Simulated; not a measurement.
# LaPb2: settings compared

input.yaml:

```yaml
crystal:
  lattice:
    - [0.0, 3.608553, 0.0]
    - [3.608553, 0.0, 0.0]
    - [1.804276, 1.804276, -6.426757]
  atoms:
    - { symbol: La, position: [0.0, 0.0, 0.0] }
    - { symbol: Pb, position: [0.365, 0.365, 0.27] }
    - { symbol: Pb, position: [0.635, 0.635, 0.73] }
  symmetry: { tolerance: 0.0003 }
kpoints:
  mp_grid: { grid: [5, 5, 5], shift: [0, 0, 0] }
magnetization:
  spin_polarized: false
scf:
  occupations: { method: fermi_dirac, width: 0.0145 }
hamiltonian:
  pseudopotentials: { kind: paw }
  xc: pbe
basis:
  ecutwfc: 420
output:
  forces: true
  stress: true
  eigenvalues: true
```

Run with:

```bash
dft run input.yaml --threads 1 --pin off --max-ram 2560MiB --backend cpu --events-out ev --progress --plain --runs-dir out
```

Origin of the cell: a known structure type with other elements, at an estimated volume, so it need not be a known compound.

Output of this run (shortened):

```
Pseudopotentials: kind: paw
Pseudopotential: La, paw, valence charge 11, recommended cutoff 420 eV (normal), La.paw
Pseudopotential: Pb, paw, valence charge 14, recommended cutoff 420 eV (normal), Pb.paw
Functional definition: PBE
  exchange = pbe_x(kappa = kappa, mu = beta*pi^2/3)
  correlation = pbe_c(beta = beta)
Crystal: 3 atoms, lattice volume = 83.687 Å³
Basis set: ecut = 420 eV, 1649 PW (Γ), exchange–correlation on 50×50×96 points (8 copies of the dense FFT grid, shifted against one another)
Bands: 24, of which v1, the nominal top of the filled ones, is band 20 counted from 1 (19 counted from 0)
Symmetry: 16 space group operations
Space group: I4/mmm (ITA 139), of the structure as read, at distance tolerance 1.3e-3 Å
k-points: 18 of 125
[… 4 lines left out …]
Initial density: superposition of atomic densities (neutral atoms: chi_scale 0, normalization atom), corrected by the library's trained network
Functional: x = pbe(κ = 0.804, μ = 0.219515), c = pbe(β = 0.066725)
SCF iter   1: F=—  HF=-30061.964174 eV  Δρ=2.85e-3  dr2=1.21e-2
SCF iter   2: F=—  HF=-30061.963831 eV  Δρ=1.36e-3  dr2=1.47e-3  defer=10
SCF iter   3: F=—  HF=-30061.963840 eV  Δρ=4.61e-4  dr2=1.55e-4  defer=10
SCF iter   4: F=—  HF=-30061.963880 eV  Δρ=9.44e-5  dr2=5.68e-6  defer=10
SCF iter   5: F=—  HF=-30061.963890 eV  Δρ=1.64e-5  dr2=2.05e-7  defer=10
SCF iter   6: F=-30061.963890 eV  HF=-30061.963890 eV  Δρ=3.99e-6  dr2=8.17e-9
SCF 1 converged in 6 iterations: F = -30061.963890 eV  dr2 = 8.17e-9
SCF converged after 6 iterations
Free energy (F): -30061.963890 eV
Harris-Foulkes:  -30061.963890 eV  (|F-HF|=4.98e-9)
Internal energy: -30061.962557 eV  (E = F + TS)
E sigma→0 (E₀):  -30061.963223 eV
Entropy (-TS):   -0.001334 eV (-0.445 meV/atom)
Fermi energy:    13.031999 eV
--- Per-component energies (eV) ---
  E_band       = -39.510175
  E_kinetic    = 786.435942
  E_local      = -2361.547448  (includes V_loc(G=0)·N_el)
  E_nonlocal   = 795.573552
  E_hartree    = 949.403738
  E_xc         = -585.372151
  E_vxc        = -418.990540  (∫ρ·V_xc dr)
  E_paw        = -26231.882582  (= ΣΔE_a)
  E_vpaw       = -739.789894  (= ΣTr[D̂ρ^β])
  E_aug_tail   = 0.000101  (compensation charges beyond the density's cutoff)
  E_ewald      = -3414.573709
  E_smearing   = -0.001334  (= −TS)
  Σ components = -30061.963890   (vs F -30061.963890, Δ=0.00e0)
--- Forces (eV/Å), atoms counted from 1 ---
  atom   1  La     0.000000    -0.000000     0.000000
  atom   2  Pb    -0.000000    -0.000000    -2.603269
  atom   3  Pb     0.000000     0.000000     2.603269
  max |Σ_I F_I| component: 0.00e0 eV/Å
--- Stress (GPa, compression-positive) ---
       17.986088      -0.000000      -0.000000
       -0.000000      17.986088      -0.000000
       -0.000000      -0.000000      16.809534
  P = ⅓ Tr σ = 17.5939 GPa (175.939 kbar)
```

The same input was run again with these changes:

1. `hamiltonian.xc` pbe → r2scan
2. `basis.ecutwfc` 420 → "22.0 Ry"; `basis.ecutrho_ratio` default → 8
3. `basis.ecutrho_ratio` default → 6; `scf.mixing.preconditioner` default → ldos
4. `scf.mixing` default → { algorithm: anderson, beta: 0.95, ndim: 1, preconditioner: none }; `scf.max_iter` default → 60

| run | end | SCF iterations | P (GPa) | max force component (eV/Å) | moment (μB) | ΔE(σ→0) (meV/atom) |
| --- | --- | --- | --- | --- | --- | --- |
| base | converged | 6 | 17.59 | 2.603 | – | 0 |
| 1 | converged | 8 | 17.62 | 2.537 | – | – |
| 2 | converged | 6 | 17.63 | 2.619 | – | 44.61 |
| 3 | converged | 6 | 17.59 | 2.603 | – | 0.00 |
| 4 | converged | 49 | 17.59 | 2.603 | – | 0.00 |

Energies are compared only where functional, datasets, charge and starting cell are the same.

Not properties of the system: run 2 (too coarse or loose: `basis.ecutwfc` = "22.0 Ry").

Caveats of the base run: no moments, though an odd count or open d shells may carry them; no spin-orbit coupling, though heavy elements are present; the k mesh is coarse if the cell is a metal.

Run 1: the cutoff lies below the datasets' advice.
Run 2: the cutoff lies below the datasets' advice.

Time of the base run: 1.8 s on 1 thread of Intel(R) Xeon(R) Platinum 8488C (Sapphire Rapids), with other jobs on the host, peak memory 0.42 GiB, from the program's own first density.
